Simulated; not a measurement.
One crystal and one scan (energy over volume and axial ratio) at two levels, PBE (plane waves to 420 eV, PAW, scalar-relativistic) and r2SCAN (plane waves to 500 eV, PAW, scalar-relativistic), each from its own relaxed cell and on its own mesh. The cell shown is that of PBE.

CsHgCl₃ (cubic perovskite)

```xyz
5
Lattice="5.3974 0.0000 0.0000 0.0000 5.3974 0.0000 0.0000 0.0000 5.3974" Properties=species:S:1:pos:R:3 pbc="T T T"
Cs     0.0000     0.0000     0.0000
Hg     2.6987     2.6987     2.6987
Cl     0.0000     2.6987     2.6987
Cl     2.6987     0.0000     2.6987
Cl     2.6987     2.6987     0.0000
```

Two coordinates are scanned: the volume, and the ratio of the stretch along z (the conventional c axis) to the stretch across it. Atoms keep their fractional coordinates.

E stands for the smeared free energy. CsHgCl3 was relaxed with its symmetry unable to fall. Spin-orbit coupling is left out, though Hg is heavy. With partly filled bands, the response to shear is sensitive to the k mesh, so small differences along c/a are uncertain. Percentages come from the unrounded values. Both scans cover V/V₀ from 0.920 to 1.080 and (c/a)/(c/a)₀ from 0.960 to 1.040.

Results of PBE:

```
Item                                                         Result
-----------------------------------------------------------  ------
Lattice constant a (Å)                                        5.397
Shear modulus C′ = (C11 − C12)/2 (fit, atoms clamped) (GPa)    11.8
```

Q: Estimate the r2SCAN values.

A: 
```
quantity                                                     r2SCAN     PBE − r2SCAN
-----------------------------------------------------------  ------  ---------------
Lattice constant a (Å)                                        5.325  +0.072 (+1.4 %)
Shear modulus C′ = (C11 − C12)/2 (fit, atoms clamped) (GPa)    15.7     -3.9 (-25 %)
```

PBE gives the higher value for: lattice constant a. PBE gives the lower value for: shear modulus C′. (r2SCAN) At this level the bands of CsHgCl3 touch or barely overlap. Neither level is exact: the differences show how much the result hangs on the functional.

(Under strain, the slope of the energy per volume gives the stress and its curvature an elastic modulus.)
